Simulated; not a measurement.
A run. Input:

Input:
```yaml
crystal:
  lattice:
    - [7.670265937, 0.0, 0.0]
    - [0.0, 5.5750385997, 0.0]
    - [-1.5461106893, 0.0, 7.6677511798]
  atoms:
    - { symbol: La, position: [0.3448118381, 0.2274805501, 0.0974059053] }
    - { symbol: La, position: [0.6551881619, 0.7725194499, 0.9025940947] }
    - { symbol: La, position: [0.6551881619, 0.7274805501, 0.4025940947] }
    - { symbol: La, position: [0.3448118381, 0.2725194499, 0.5974059053] }
    - { symbol: Ta, position: [0.1670899701, 0.7343839594, 0.3031674471] }
    - { symbol: Ta, position: [0.8329100299, 0.2656160406, 0.6968325529] }
    - { symbol: Ta, position: [0.8329100299, 0.2343839594, 0.1968325529] }
    - { symbol: Ta, position: [0.1670899701, 0.7656160406, 0.8031674471] }
    - { symbol: O, position: [0.3350282081, 0.5099385118, 0.8632540324] }
    - { symbol: O, position: [0.6649717919, 0.4900614882, 0.1367459676] }
    - { symbol: O, position: [0.6649717919, 0.0099385118, 0.6367459676] }
    - { symbol: O, position: [0.3350282081, 0.9900614882, 0.3632540324] }
    - { symbol: O, position: [0.3816744666, 0.9828592335, 0.8313773754] }
    - { symbol: O, position: [0.6183255334, 0.0171407665, 0.1686226246] }
    - { symbol: O, position: [0.6183255334, 0.4828592335, 0.6686226246] }
    - { symbol: O, position: [0.3816744666, 0.5171407665, 0.3313773754] }
    - { symbol: O, position: [0.1679572086, 0.8338163087, 0.0521000846] }
    - { symbol: O, position: [0.8320427914, 0.1661836913, 0.9478999154] }
    - { symbol: O, position: [0.8320427914, 0.3338163087, 0.4478999154] }
    - { symbol: O, position: [0.1679572086, 0.6661836913, 0.5521000846] }
    - { symbol: O, position: [0.0526548369, 0.4170233652, 0.210627063] }
    - { symbol: O, position: [0.9473451631, 0.5829766348, 0.789372937] }
    - { symbol: O, position: [0.9473451631, 0.9170233652, 0.289372937] }
    - { symbol: O, position: [0.0526548369, 0.0829766348, 0.710627063] }
kpoints:
  mp_grid: { grid: [4, 5, 4] }
  band_path:
    path:
      - [[0.0, 0.0, 0.0], [0.0, 0.5, 0.0], [0.0, 0.5, 0.5], [0.0, 0.0, 0.5], [0.0, 0.0, 0.0], [-0.5, 0.0, 0.5], [-0.5, 0.5, 0.5], [0.0, 0.5, 0.0], [-0.5, 0.5, 0.0], [-0.5, 0.0, 0.0], [0.0, 0.0, 0.0]]  # Γ-Z-D-B-Γ-A-E-Z-C_2-Y_2-Γ
      - [VBM, CBM]
    npoints: 6
hamiltonian:
  xc: r2scan
  pseudopotentials: { kind: paw }
scf:
  n_extra_bands: 40
  convergence: { dr2_threshold: 0.0000000001 }
  occupations: { method: fixed }
checkpoint: { write: static.run }
output:
  forces: true
  stress: true
  eigenvalues: true
  cutoff_correction: 700 eV
  dos:
    e_range: [-15.0, 12.0]
    de: 0.05
    nscf_kmesh: { grid: [6, 8, 6] }
    projected: { site_lists: { cell: [La, O, Ta] } }
```

Output (shortened):

```
La: projections on atomic orbitals take those of the free atom [Kr 4d10] 4f0 5s2 5p6 5d1 6s2, of charge +0.00 (hamiltonian.pseudopotentials.projection_atoms) …
Pseudopotential: La, paw, valence charge 11
Pseudopotential: Ta, paw, valence charge 13
Pseudopotential: O, paw, valence charge 6
Functional definition: r2SCAN
Crystal: 24 atoms, lattice volume = 327.889 Å³
Basis set: ecut = 500 eV, 8313 PW (Γ), exchange–correlation on 240×180×240 points (64 copies of the dense FFT grid, shifted against one another)
Bands: 136, of which v1, the nominal top of the filled ones, is band 96 counted from 1 (95 counted from 0)
Symmetry: 4 space group operations
Space group: P21/c (ITA 14), of the structure as read, at distance tolerance 6.9e-5 Å
k-points: 30 of 80
SCF iter   1: F=—  HF=-73975.781650 eV  |F-HF|=—  |Δ(HF+E_count)|=         —  Δρ=1.15e-2  dr2=5.28e-1  dr2_τ=1.33e0  ethr=1.77e-3  ⟨swp⟩=5.0  Hψ=12595  notcnv=0  defer=1118
preconditioner: auto → Resta (q_TF=auto, 2.495 Å⁻¹)
SCF iter   2: F=—  HF=-73976.231065 eV  |F-HF|=—  |Δ(HF+E_count)|=   4.49e-1  Δρ=5.64e-3  dr2=6.01e-2  dr2_τ=2.00e-2  ethr=2.75e-4  ⟨swp⟩=2.1  Hψ=7075  notcnv=0  defer=1118
SCF iter   3: F=—  HF=-73976.225001 eV  |F-HF|=—  |Δ(HF+E_count)|=   6.06e-3  Δρ=2.18e-3  dr2=1.25e-2  dr2_τ=1.11e-3  ethr=3.13e-5  ⟨swp⟩=2.9  Hψ=5364  notcnv=0  defer=1140
SCF iter   4: F=—  HF=-73976.224134 eV  |F-HF|=—  |Δ(HF+E_count)|=   8.67e-4  Δρ=5.86e-4  dr2=7.18e-4  dr2_τ=1.35e-4  ethr=6.51e-6  ⟨swp⟩=3.0  Hψ=5562  notcnv=0  defer=1140
SCF iter   5: F=—  HF=-73976.224216 eV  |F-HF|=—  |Δ(HF+E_count)|=   8.22e-5  Δρ=2.65e-4  dr2=2.20e-4  dr2_τ=3.42e-5  ethr=3.74e-7  ⟨swp⟩=2.0  Hψ=5377  notcnv=0  defer=1140
SCF iter   6: F=—  HF=-73976.224209 eV  |F-HF|=—  |Δ(HF+E_count)|=   6.99e-6  Δρ=7.19e-5  dr2=1.60e-5  dr2_τ=1.26e-6  ethr=1.14e-7  ⟨swp⟩=2.0  Hψ=5232  notcnv=0  defer=1066
SCF iter   7: F=—  HF=-73976.223967 eV  |F-HF|=—  |Δ(HF+E_count)|=   2.42e-4  Δρ=4.59e-5  dr2=7.10e-6  dr2_τ=5.05e-7  ethr=8.33e-9  ⟨swp⟩=2.0  Hψ=6480  notcnv=0  defer=1045
SCF iter   8: F=—  HF=-73976.223966 eV  |F-HF|=—  |Δ(HF+E_count)|=   1.03e-6  Δρ=1.82e-5  dr2=1.12e-6  dr2_τ=4.11e-8  ethr=3.70e-9  ⟨swp⟩=2.0  Hψ=4820  notcnv=0  defer=1045
SCF iter  12: F=-73976.223965 eV  HF=-73976.223965 eV  |F-HF|=0.00e0  |Δ(HF+E_count)|=  1.46e-11  Δρ=1.24e-7  dr2=4.14e-11  dr2_τ=6.18e-12  ethr=1.00e-12  ⟨swp⟩=14.0  Hψ=24443  notcnv=0
SCF 1 converged in 12 iterations: F = -73976.223965 eV  dr2 = 4.14e-11
NSCF: frozen V_eff on 80 k-points
NSCF: frozen V_eff on 80 k-points
NSCF: frozen V_eff on 80 k-points
NSCF: frozen V_eff on 80 k-points
NSCF: frozen V_eff on 80 k-points
NSCF: frozen V_eff on 42 k-points
NSCF: frozen V_eff on 8 k-points
NSCF: frozen V_eff on 31 k-points
NSCF: frozen V_eff on 17 k-points
NSCF: frozen V_eff on 13 k-points
NSCF: frozen V_eff on 5 k-points
NSCF: frozen V_eff on 13 k-points
NSCF: frozen V_eff on 68 k-points
NSCF: frozen V_eff on 100 k-points
SCF converged after 12 iterations
Free energy (F): -73976.223965 eV
Harris-Foulkes:  -73976.223965 eV  (|F-HF|=0.00e0)
Internal energy: -73976.223965 eV  (E = F + TS)
E sigma→0 (E₀):  -73976.223965 eV
Estimated correction to a cutoff of 700 eV: -0.086033 eV
Fermi energy:    9.039442 eV
--- Per-component energies (eV) ---
  E_band       = -975.059183
  E_kinetic    = 5052.207972
  E_local      = -10378.152832  (includes V_loc(G=0)·N_el)
  E_nonlocal   = 1193.280267
  E_hartree    = 3764.050149
  E_xc         = -2527.228230
  E_vxc        = -3228.133711  (∫ρ·V_xc dr)
  E_paw        = -58005.193537  (= ΣΔE_a)
  E_vpaw       = -1328.241470  (= ΣTr[D̂ρ^β])
  E_aug_tail   = 0.016524  (compensation charges beyond the density's cutoff)
  E_vtau       = 185.863854  (kinetic-family band-sum trace: ∫τ·v_τ [+ j·A + Jᵃ·Aᵃ] dr)
  E_ewald      = -13071.942153
  E_core_change = -3.262126  (= ΣΔE_core)
  E_smearing   =  0.000000  (= −TS)
  E_closure    = 0.000000  (closes the sum)
  Σ components = -73976.223965   (vs F -73976.223965, Δ=0.00e0)
  [band-id]    e_kinetic+e_local+e_nonlocal+2·e_hartree+e_vxc+e_vpaw+e_augmentation_tail+e_vtau = -975.059097   (vs E_band -975.059183, Δ=8.62e-5)
--- Forces (eV/Å), atoms counted from 1 ---
  atom   1  La    -0.00072973     0.00109870    -0.00030711
  atom   2  La     0.00072973    -0.00109870     0.00030711
  atom   3  La     0.00072973     0.00109870     0.00030711
  atom   4  La    -0.00072973    -0.00109870    -0.00030711
  atom   5  Ta     0.00040940     0.00200838    -0.00286666
  atom   6  Ta    -0.00040940    -0.00200838     0.00286666
  atom   7  Ta    -0.00040940     0.00200838     0.00286666
  atom   8  Ta     0.00040940    -0.00200838    -0.00286666
  atom   9  O      0.00074578    -0.00063709     0.00104110
  atom  10  O     -0.00074578     0.00063709    -0.00104110
  atom  11  O     -0.00074578    -0.00063709    -0.00104110
  atom  12  O      0.00074578     0.00063709     0.00104110
  atom  13  O     -0.00024636     0.00055598    -0.00039426
  atom  14  O      0.00024636    -0.00055598     0.00039426
  atom  15  O      0.00024636     0.00055598     0.00039426
  atom  16  O     -0.00024636    -0.00055598    -0.00039426
  atom  17  O     -0.00024385    -0.00035621     0.00146260
  atom  18  O      0.00024385     0.00035621    -0.00146260
  atom  19  O      0.00024385    -0.00035621    -0.00146260
  atom  20  O     -0.00024385     0.00035621     0.00146260
  atom  21  O      0.00095754    -0.00061450    -0.00011025
  atom  22  O     -0.00095754     0.00061450     0.00011025
  atom  23  O     -0.00095754    -0.00061450     0.00011025
  atom  24  O      0.00095754     0.00061450    -0.00011025
  max |Σ_I F_I| component: 0.00e0 eV/Å
--- Stress (GPa, compression-positive) ---
        0.001808       0.000000       0.004661
        0.000000       0.006701       0.000000
        0.004662       0.000000      -0.001335
  P = ⅓ Tr σ = 0.0024 GPa (0.024 kbar)
--- Band table (eV; the first three rows and the last of 30) ---
  k-point 0: bands = ["-59.8283", "-59.8275", "-59.8267", "-59.8259", "-25.7781", "-25.7685", "-25.7589", "-25.7573", "-25.7451", "-25.7424", "-25.6932", "-25.6833", "-25.6766", "-25.6727", "-25.6466", "-25.6422", "-21.4646", "-21.3697", "-21.3440", …
  k-point 1: bands = ["-59.8282", "-59.8276", "-59.8266", "-59.8260", "-25.7707", "-25.7623", "-25.7586", "-25.7584", "-25.7369", "-25.7340", "-25.6946", "-25.6833", "-25.6803", "-25.6719", "-25.6604", "-25.6546", "-21.4501", "-21.3712", "-21.3622", …
  k-point 2: bands = ["-59.8279", "-59.8279", "-59.8263", "-59.8263", "-25.7622", "-25.7622", "-25.7584", "-25.7584", "-25.7099", "-25.7099", "-25.7039", "-25.7039", "-25.6804", "-25.6804", "-25.6686", "-25.6686", "-21.4135", "-21.4135", "-21.3457", …
  k-point 29: bands = ["-59.8273", "-59.8273", "-59.8269", "-59.8269", "-25.7642", "-25.7642", "-25.7622", "-25.7622", "-25.7076", "-25.7076", "-25.7052", "-25.7052", "-25.6745", "-25.6745", "-25.6710", "-25.6710", "-21.3921", "-21.3921", "-21.3638", …
```

Cost: roughly 50 core-minutes on shared cores.

Space group P2_1/c. The workflow started from a Materials Project entry (that database holds measured and hypothetical structures alike); the Crystallography Open Database files this formula in space group No. 14, but the cells were not matched. Whether it is the stable phase at ambient conditions was not checked. The cell was relaxed with r²SCAN under the symmetry of its start; its stability against distortions is not shown here. The run is not spin-polarised. Scalar-relativistic: spin–orbit coupling is off unless named, which matters more the heavier the elements.

Potentials: the later of the program's two PAW sets.

The program is a plane-wave DFT code.
